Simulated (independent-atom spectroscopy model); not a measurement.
# Electron backscattering and penetration of Tb₂Co₁₇

Material: Tb₂Co₁₇, density 9.026 g/cm³ (from a DFT-relaxed cell). Simulated by single-scattering Monte Carlo in a thick homogeneous target (6000 tracks per energy, so values carry statistical noise): Dirac partial-wave elastic cross sections of free atoms and continuous slowing down by the Joy-Luo formula, without straggling or secondary electrons. Tracks are followed down to 3 % of the beam energy or 100 eV, whichever is larger.

Beam tilt 0° from the normal.

| beam (keV) | backscatter coefficient | mean exit energy / beam energy | depth holding 99 % of tracks (nm) | median deposition depth (nm) | radius holding 90 % of exits (nm) |
| --- | --- | --- | --- | --- | --- |
| 3 | 0.32 | 0.70 | 53 | 16 | 26 |
| 5 | 0.32 | 0.70 | 110 | 35 | 58 |
| 20 | 0.32 | 0.69 | 1000 | 320 | 580 |

Run: 0.93 s of CPU time on 1 thread of Intel(R) Xeon(R) Processor @ 2.60GHz (shared host), peak memory 0.87 GiB.
